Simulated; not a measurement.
Here is the system:

TePd:
```cif
data_Pd2Te2
_chemical_formula_sum 'Te2 Pd2'
_space_group_name_H-M_alt 'P 1'
_space_group_IT_number 1
_cell_length_a 5.53408
_cell_length_b 5.53408
_cell_length_c 4.03955
_cell_angle_alpha 90.000
_cell_angle_beta 90.000
_cell_angle_gamma 139.935
loop_
_space_group_symop_operation_xyz
  'x, y, z'
loop_
_atom_site_label
_atom_site_type_symbol
_atom_site_fract_x
_atom_site_fract_y
_atom_site_fract_z
_atom_site_occupancy
Te1 Te 0.64051 0.35949 0.25000 1
Pd1 Pd 0.90262 0.09738 0.25000 1
Te2 Te 0.35949 0.64051 0.75000 1
Pd2 Pd 0.09738 0.90262 0.75000 1
```

This is the PBEsol-relaxed structure.

All from DFT-PBEsol with PAW potentials, unless another level is named. Predict the electronic character.

metallic (no gap).

Next, the density of states at the Fermi level?

0.52 states/eV per atom (mean over ±0.08 eV).

Next, the formation energy from the elements (no fitted shifts)?

-0.29 eV/atom.

Space group Cmcm. The start of the workflow was typed in or built on a structure type; neither database checked (COD, Materials Project) lists it. COD files the formula under space group No. 194, so this cell is another polymorph or a model. Its standing as an ambient phase is unchecked. The cell was relaxed with PBEsol under the symmetry of its start; whether a distortion lowers the energy is not shown. The run is not spin-polarised. The references are the lowest solids computed at this level, not always the standard phases. Scalar-relativistic: spin–orbit coupling is off unless named, which matters more the heavier the elements.

Potentials: the earlier of the program's two PAW sets. The files were generated under PBE; for other functionals the program regenerates the frozen cores, and for LDA and PBEsol the local potential too.
